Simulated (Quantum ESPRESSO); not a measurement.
```xyz
6
Lattice="3.6466 0.0000 0.0000 0.0000 3.6466 0.0000 0.0000 0.0000 6.2733" Properties=species:S:1:pos:R:3 pbc="T T T"
Rb     0.0000     0.0000     0.0000
Al     1.8233     1.8233     3.1367
F      1.8233     1.8233     4.9034
F      1.8233     1.8233     1.3699
F      1.8233     0.0000     3.1367
F      0.0000     1.8233     3.1367
```
Geometry: a computed entry of the Materials Project; it was not checked against measured cells. It is RbAlF4 in P4/mmm; whether this form has been observed was not checked. Stability against distortions was not tested. Forces on the atoms reach 0.30 eV/Å at this level.

With PBE (a modified build of Quantum ESPRESSO; gradients by PAW reconstruction on its ground state; JTH PAW datasets, 22.5 Ha):

```tsv
quantity	PBE
Vzz Rb (a.u.)	0.095
```

Cores are frozen. Against all-electron runs on small test molecules, this scheme's |Vzz| missed by −7 % on Al, −6 to +4 % (−29 % in KF) on F. Rb had no test against all-electron runs. The structure is static (0 K, no zero-point motion).

### Question
What does the LDA, on its own JTH datasets and the same geometry, give?

### Answer
```json
[
 {"quantity": "Vzz Rb (a.u.)", "LDA": "0.070", "LDA − PBE": "-0.025"}
]
```
